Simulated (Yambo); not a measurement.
Yambo run on a free-standing MoS₂ monolayer (symmetry P-6m2, slab cell 16.1 Å high). The wavefunctions come from this Quantum ESPRESSO step (PBE, PseudoDojo standard norm-conserving files, scalar-relativistic):

```
&CONTROL
  calculation = 'nscf'
  pseudo_dir = './pseudo'
  outdir = './out'
/
&SYSTEM
  ibrav = 0
  nat = 3
  ntyp = 2
  ecutwfc = 80.0
  ecutrho = 320.0
  occupations = 'fixed'
  force_symmorphic = .true.
  nbnd = 96
  assume_isolated = '2D'
/
&ELECTRONS
  conv_thr = 3.0000000000000004e-09
  diago_full_acc = .true.
  diago_thr_init = 1e-08
/
ATOMIC_SPECIES
S 32.0600 S.upf
Mo 95.9500 Mo.upf
CELL_PARAMETERS angstrom
  3.154295692295   0.000000000000   0.000000000000
 -1.577147846147   2.731700200575   0.000000000000
  0.000000000000   0.000000000000  16.100000000000
ATOMIC_POSITIONS crystal
S   0.666666667000   0.333333333000  -0.097365046600
S   0.666666667000   0.333333333000   0.097365046600
Mo   0.000000000333   0.000000000000  -0.000000000000
K_POINTS automatic
6 6 1 0 0 0
```

Yambo input:

```
rim_cut
gw0
dyson
el_el_corr
HF_and_locXC
ppa
em1d
rim_w
RandQpts= 1000000
RandGvec= 2 Ry
CUTGeo= "slab z"
EXXRLvcs= 80 Ry
VXCRLvcs= 320 Ry
Chimod= "HARTREE"
% BndsRnXp
 2 | 94 |
%
NGsBlkXp= 6 Ry
% LongDrXp
 1.0 | 1.0 | 0.0 |
%
RandGvecW= 1000 mRy
PPAPntXp= 27.2114 eV
% GbndRnge
 1 | 94 |
%
GTermKind= "BG"
DysSolver= "n"
ExtendOut
% QPkrange
 1 | 1 | 13 | 14 |
 4 | 4 | 13 | 14 |
 7 | 7 | 13 | 14 |
%
```

k points by index: 1 = Γ, 4 = M, 7 = K.

The o-*.qp file then holds:

```
#    K-point    Band    Eo [eV]    E [eV]    E-Eo [eV]    Vxc [eV]    Vnlxc [eV]    Sc|Eo [eV]    Sc|E [eV]    dSc/dw|Eo [eV]    Re(Z)    Im(Z)
#
    1    13    -0.080749    -0.215918    -0.135169    -15.30499    -16.33131    0.844124    0.891155    -9.453724    0.742146    -0.003201
    1    14    2.838050    3.534854    0.696803    -15.63180    -11.14534    -3.543429    -3.789657    -9.611049    0.738975    -0.003277
    4    13    -0.644568    -0.899185    -0.254617    -14.44147    -15.98687    1.203500    1.290787    -9.319786    0.744868    -0.003172
    4    14    2.346750    3.251946    0.905196    -18.64944    -13.63245    -3.778785    -4.111789    -10.00659    0.731120    -0.003314
    7    13    0.000000    0.733051E-3    0.733051E-3    -16.34414    -16.84614    0.502929    0.502732    -9.579361    0.739612    -0.003161
    7    14    1.777819    2.576537    0.798718    -17.63101    -13.43343    -3.111915    -3.398864    -9.772295    0.735753    -0.003274
```
(The two width columns are left out.) Convergence of these settings isn't established.

Spin-orbit coupling is not included.

Geometry relaxed with PBE+D3(BJ).
